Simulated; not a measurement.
# PdCl4: competing structures

Level of theory: DFT PBE, scalar-relativistic, plane waves, PAW. Settings: cutoff 420 eV, Γ-centred meshes spaced at most about 0.3 Å⁻¹, and about 0.25 Å⁻¹ or finer for metals (2π included), Gaussian smearing. No spin polarisation.

The zero of energy is the elements' standard structures at the same level (Cl₂ as a molecule); no fitted shifts are applied.

Temperature and zero-point effects are left out. Larger cells and other orderings weren't all tried, so the list isn't exhaustive. The k mesh leaves some 4 meV/atom of noise in the energy of each metallic cell. No dispersion correction is applied, so the spacing and binding between layers, chains or molecules are poorly described (Pnnm, Cmmm, Pmmm, I4/mmm, C2 and others), and this can change margins and order among such cells. Kohn–Sham gaps at this level usually fall short of measured ones.

Invented guesses were relaxed alike, and ends that match in structure were merged. ΔE counts from the first row. Coordination counts Cl atoms around Pd (those within 1.25 times the shortest such distance or 1.15 times the sum of covalent radii). The ends were matched against large subsets of the Crystallography Open Database and the Materials Project, so a missing match doesn't prove that a structure is unreported.

```
#                                       reached from  type and space group  atoms  Å³/atom  coordination  ΔE (meV/atom)  gap on mesh (eV)  in databases
1                                   FeB4 type (Pnnm)         Pnnm (No. 58)     10     27.5          Pd 6              0              0.00      no match
2                                  OsCl4 type (Cmmm)         Cmmm (No. 65)      5     25.5          Pd 6              3              0.00      no match
3                                        random cell         Pmmm (No. 47)      5     44.2          Pd 4             90              0.00      no match
4                                        random cell      I4/mmm (No. 139)      5     28.0          Pd 4             92              0.00      no match
5                                     OsO4 type (C2)            C2 (No. 5)      5     35.8          Pd 4            146              0.08      no match
6  ordered vacancies on the cation sites of fluorite      P4/mmm (No. 123)      5     25.7          Pd 8            420              0.00      no match
```

The first two are tied within the noise. The first: Space group Pnnm (No. 58), orthorhombic, a = 7.522 Å, b = 10.297 Å, c = 3.556 Å. Around Pd lie 6 Cl at 2.33–2.39 Å; Cl on its first site has 2 Pd at 2.39 Å; Cl on its second site has 1 Pd at 2.33 Å. Its energy over the elements is −0.31 eV/atom. A negative formation energy is needed for stability but isn't enough: competing phases decide. An observed structure of this formula, if there is one, may be missing.

```
CELL_PARAMETERS angstrom
7.52205 0.00000 0.00000
0.00000 10.29744 0.00000
0.00000 0.00000 3.55565
ATOMIC_POSITIONS crystal
Pd 0.00000 0.00000 0.00000
Pd 0.50000 0.50000 0.50000
Cl 0.55265 0.34947 0.00000
Cl 0.44735 0.65053 0.00000
Cl 0.94735 0.84947 0.50000
Cl 0.05265 0.15053 0.50000
Cl 0.19816 0.44780 0.50000
Cl 0.80184 0.55220 0.50000
Cl 0.30184 0.94780 0.00000
Cl 0.69816 0.05220 0.00000
```

The second: Space group Cmmm (No. 65), orthorhombic, a = 7.947 Å, b = 9.072 Å, c = 3.541 Å. Around Pd lie 6 Cl at 2.33–2.38 Å; Cl on a site of symmetry m2m is surrounded by 2 Pd at 2.38 Å; around Cl on a site of symmetry 2mm lies 1 Pd at 2.33 Å. Counting Cl atoms around Pd, the first and the second both have Pd 6. Cells relaxed within their symmetry can be saddle points.
